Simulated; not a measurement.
A run. Input:

Input:
```yaml
crystal:
  lattice:
    - [4.3059944441, 0.0, 0.0]
    - [-2.152997222, 3.7291005771, 0.0]
    - [0.0, 0.0, 5.2137752994]
  atoms:
    - { symbol: Ba, position: [0.0, 0.0, 0.0] }
    - { symbol: Al, position: [0.6666666667, 0.3333333333, 0.5] }
    - { symbol: Si, position: [0.3333333333, 0.6666666667, 0.5] }
kpoints:
  mp_grid: { grid: [11, 11, 8] }
  band_path:
    path:
      - [[0.0, 0.0, 0.0], [0.5, 0.0, 0.0], [0.3333333333, 0.3333333333, 0.0], [0.0, 0.0, 0.0], [0.0, 0.0, 0.5], [0.5, 0.0, 0.5], [0.3333333333, 0.3333333333, 0.5], [0.0, 0.0, 0.5]]  # Γ-M-K-Γ-A-L-H-A
      - [[0.5, 0.0, 0.5], [0.5, 0.0, 0.0]]  # L-M
      - [[0.3333333333, 0.3333333333, 0.5], [0.3333333333, 0.3333333333, 0.0]]  # H-K
    npoints: 12
hamiltonian:
  xc: r2scan
  pseudopotentials: { kind: paw }
scf:
  n_extra_bands: 8
  convergence: { dr2_threshold: 0.0000000001 }
  occupations: { method: gaussian, width: 0.05 }
checkpoint: { write: metal.run }
output:
  forces: true
  stress: true
  eigenvalues: true
  cutoff_correction: 700 eV
  dos:
    e_range: [-15.0, 12.0]
    de: 0.05
    nscf_kmesh: { grid: [17, 17, 12] }
    projected: { site_lists: { cell: [Al, Ba, Si] } }
```

Output (shortened):

```
Pseudopotential: Ba, paw, valence charge 10
Pseudopotential: Al, paw, valence charge 3
Pseudopotential: Si, paw, valence charge 4
Functional definition: r2SCAN
Crystal: 3 atoms, lattice volume = 83.720 Å³
Basis set: ecut = 500 eV, 2149 PW (Γ), exchange–correlation on 128×128×160 points (64 copies of the dense FFT grid, shifted against one another)
Bands: 17, of which v1, the nominal top of the filled ones, is band 9 counted from 1 (8 counted from 0)
Symmetry: 12 space group operations
Space group: P-6m2 (ITA 187), of the structure as read, at distance tolerance 4.4e-5 Å
k-points: 80 of 968 (time reversal used)
SCF iter   1: F=—  HF=-7145.274475 eV  |F-HF|=—  |Δ(HF+E_count)|=         —  Δρ=3.58e-3  dr2=1.64e-2  dr2_τ=1.00e-2  ethr=1.77e-3  ⟨swp⟩=8.9  Hψ=10654  notcnv=0  defer=53
preconditioner: auto → Kerker (q_TF=auto, 2.092 Å⁻¹)
SCF iter   2: F=—  HF=-7145.344166 eV  |F-HF|=—  |Δ(HF+E_count)|=   6.97e-2  Δρ=2.28e-3  dr2=6.47e-3  dr2_τ=1.30e-4  ethr=9.63e-5  ⟨swp⟩=2.1  Hψ=3053  notcnv=0  defer=237
SCF iter   3: F=—  HF=-7145.343321 eV  |F-HF|=—  |Δ(HF+E_count)|=   8.45e-4  Δρ=4.28e-4  dr2=3.44e-4  dr2_τ=1.57e-5  ethr=3.80e-5  ⟨swp⟩=2.2  Hψ=2162  notcnv=0  defer=237
SCF iter   4: F=—  HF=-7145.343408 eV  |F-HF|=—  |Δ(HF+E_count)|=   8.69e-5  Δρ=1.66e-4  dr2=5.98e-5  dr2_τ=3.85e-7  ethr=2.02e-6  ⟨swp⟩=3.0  Hψ=1838  notcnv=0  defer=237
SCF iter   5: F=—  HF=-7145.343421 eV  |F-HF|=—  |Δ(HF+E_count)|=   1.24e-5  Δρ=5.09e-5  dr2=5.53e-6  dr2_τ=3.88e-8  ethr=3.52e-7  ⟨swp⟩=2.6  Hψ=1796  notcnv=0  defer=237
SCF iter   6: F=—  HF=-7145.343422 eV  |F-HF|=—  |Δ(HF+E_count)|=   1.07e-6  Δρ=1.56e-5  dr2=4.89e-7  dr2_τ=3.86e-9  ethr=3.25e-8  ⟨swp⟩=2.8  Hψ=1696  notcnv=0  defer=237
SCF iter   7: F=—  HF=-7145.343421 eV  |F-HF|=—  |Δ(HF+E_count)|=   6.73e-7  Δρ=3.38e-6  dr2=8.10e-9  dr2_τ=3.36e-10  ethr=2.88e-9  ⟨swp⟩=2.8  Hψ=1692  notcnv=0  defer=237
SCF iter   8: F=—  HF=-7145.343421 eV  |F-HF|=—  |Δ(HF+E_count)|=   9.35e-9  Δρ=9.58e-7  dr2=7.02e-10  dr2_τ=2.04e-11  ethr=4.76e-11  ⟨swp⟩=2.1  Hψ=1694  notcnv=0  defer=237
SCF iter   9: F=-7145.343421 eV  HF=-7145.343421 eV  |F-HF|=2.91e-11  |Δ(HF+E_count)|=  6.08e-10  Δρ=2.17e-7  dr2=4.77e-11  dr2_τ=9.66e-13  ethr=1.00e-12  ⟨swp⟩=12.0  Hψ=8560  notcnv=0
SCF 1 converged in 9 iterations: F = -7145.343421 eV  dr2 = 4.77e-11
NSCF: frozen V_eff on 111 k-points
NSCF: frozen V_eff on 231 k-points
SCF converged after 9 iterations
Free energy (F): -7145.343421 eV
Harris-Foulkes:  -7145.343421 eV  (|F-HF|=2.91e-11)
Internal energy: -7145.341400 eV  (E = F + TS)
E sigma→0 (E₀):  -7145.342411 eV
Entropy (-TS):   -0.002021 eV (-0.674 meV/atom)
Estimated correction to a cutoff of 700 eV: -0.001332 eV
Fermi energy:    7.551582 eV
--- Per-component energies (eV) ---
  E_band       = -47.199470
  E_kinetic    = 230.698818
  E_local      = -314.047294  (includes V_loc(G=0)·N_el)
  E_nonlocal   = 90.537780
  E_hartree    = 101.766883
  E_xc         = -244.480296
  E_vxc        = -226.710142  (∫ρ·V_xc dr)
  E_paw        = -6244.290652  (= ΣΔE_a)
  E_vpaw       = -41.241128  (= ΣTr[D̂ρ^β])
  E_aug_tail   = 0.000003  (compensation charges beyond the density's cutoff)
  E_vtau       = 10.028707  (kinetic-family band-sum trace: ∫τ·v_τ [+ j·A + Jᵃ·Aᵃ] dr)
  E_ewald      = -765.460517
  E_core_change = -0.066125  (= ΣΔE_core)
  E_smearing   = -0.002021  (= −TS)
  E_closure    = 0.000000  (closes the sum)
  Σ components = -7145.343421   (vs F -7145.343421, Δ=0.00e0)
  [band-id]    e_kinetic+e_local+e_nonlocal+2·e_hartree+e_vxc+e_vpaw+e_augmentation_tail+e_vtau = -47.199490   (vs E_band -47.199470, Δ=-1.93e-5)
--- Forces (eV/Å), atoms counted from 1 ---
  atom   1  Ba     0.00000000     0.00000000     0.00000000
  atom   2  Al     0.00000000     0.00000000     0.00000000
  atom   3  Si     0.00000000     0.00000000     0.00000000
  max |Σ_I F_I| component: 5.55e-17 eV/Å
--- Stress (GPa, compression-positive) ---
        0.000519       0.000000       0.000000
        0.000000       0.000519       0.000000
        0.000000       0.000000      -0.000681
  P = ⅓ Tr σ = 0.0001 GPa (0.001 kbar)
--- Band table (eV; the first three rows and the last of 80) ---
  k-point 0: bands = ["-21.3265", "-6.2654", "-5.9398", "-5.9398", "-2.2350", "5.8325", "6.2775", "6.2775", "7.3007", "8.5165", "10.2208", "10.2208", "11.6083", "11.6083", "11.8161", "11.8161", "12.9406"]
  k-point 1: bands = ["-21.3260", "-6.3079", "-5.9385", "-5.9385", "-2.1280", "5.3870", "6.3088", "6.3088", "7.7565", "8.5854", "9.9181", "9.9181", "11.2327", "11.2327", "12.3459", "12.3459", "12.7731"]
  k-point 2: bands = ["-21.3248", "-6.4046", "-5.9356", "-5.9356", "-1.8642", "4.6707", "6.3887", "6.3887", "8.5159", "8.8054", "9.4738", "9.4738", "10.6280", "10.6280", "12.0997", "13.3587", "13.3587"]
  k-point 79: bands = ["-21.2694", "-6.3703", "-6.2611", "-6.2232", "-0.4131", "1.6264", "4.3864", "6.3758", "7.1923", "10.6254", "11.1706", "12.0794", "12.2335", "12.3043", "12.6553", "13.0581", "13.0721"]
```

Cost: very roughly 90 core-seconds on shared cores.

The workflow started from a Materials Project entry (that database holds measured and hypothetical structures alike); the Crystallography Open Database copy checked does not list it. With Al and Si taken as one species the cell has the higher symmetry P6/mmm, so it may be an ordered model of a mixed-site phase. Whether it is the stable phase at ambient conditions was not checked. The cell was relaxed with r²SCAN under the symmetry of its start; its stability against distortions is not shown here. Spin–orbit coupling is left out wherever it is not named.

Potentials: the later of the program's two PAW sets.

The program is a plane-wave DFT code.
